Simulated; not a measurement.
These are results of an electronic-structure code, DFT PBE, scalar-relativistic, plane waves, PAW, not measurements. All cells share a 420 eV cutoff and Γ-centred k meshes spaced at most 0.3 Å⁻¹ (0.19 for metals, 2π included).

These are static lattice energies at zero pressure. Larger cells and other orderings weren't all tried, so the list isn't exhaustive. The k mesh leaves about 4 meV/atom of noise in metals. Spin–orbit coupling is left out. No run is spin-polarised.

5 distinct structures were compared, and 4 of them are shown here.

Task: Order these relaxed structures of YSb by energy, lowest first, with the energy over the lowest of them.
A.

Space group Fm-3m (No. 225). a = 6.204 Å, b = 6.204 Å, c = 6.204 Å, α = 90.00°, β = 90.00°, γ = 90.00°
```
atom  site  symmetry       x       y       z
   Y    4b      m-3m  0.5000  0.0000  0.0000
  Sb    4a      m-3m  0.0000  0.0000  0.0000
```

B.

Space group Pm-3m (No. 221). a = 3.803 Å, b = 3.803 Å, c = 3.803 Å, α = 90.00°, β = 90.00°, γ = 90.00°
| atom | site | symmetry | x | y | z |
| --- | --- | --- | --- | --- | --- |
| Y | 1a | m-3m | 0.0000 | 0.0000 | 0.0000 |
| Sb | 1b | m-3m | 0.5000 | 0.5000 | 0.5000 |

C.

Space group Cmcm (No. 63). a = 4.122 Å, b = 11.771 Å, c = 4.702 Å, α = 90.00°, β = 90.00°, γ = 90.00°
| atom | site | symmetry | x | y | z |
| --- | --- | --- | --- | --- | --- |
| Y | 4c | m2m | 0.5000 | 0.6229 | 0.7500 |
| Sb | 4c | m2m | 0.5000 | 0.8847 | 0.7500 |

D.

Space group P6_3/mmc (No. 194). a = 4.356 Å, b = 4.356 Å, c = 7.488 Å, α = 90.00°, β = 90.00°, γ = 120.00°
```json
{"atom": "Y", "site": "2a", "symmetry": "-3m.", "x": "0.0000", "y": "0.0000", "z": "0.0000"}
{"atom": "Sb", "site": "2c", "symmetry": "-6m2", "x": "0.3333", "y": "0.6667", "z": "0.2500"}
```

Result: A (0 meV/atom), D (69 meV/atom), C (166 meV/atom), B (350 meV/atom).

Cost: 10 of the runs behind this (PBE cell relaxation; inputs of 2 to 6 atoms) took 12 s to 7.4 min of wall time each (median 44 s), on 1 to 2 threads of various Arm Neoverse and Intel Xeon processors (where recorded). Launch command of the longest: `dft run input.yaml --threads 1 --pin off --max-ram 2560MiB --backend cpu --events-out ev --progress --plain --runs-dir out`. Some hosts were shared with other jobs. The program was a development build.
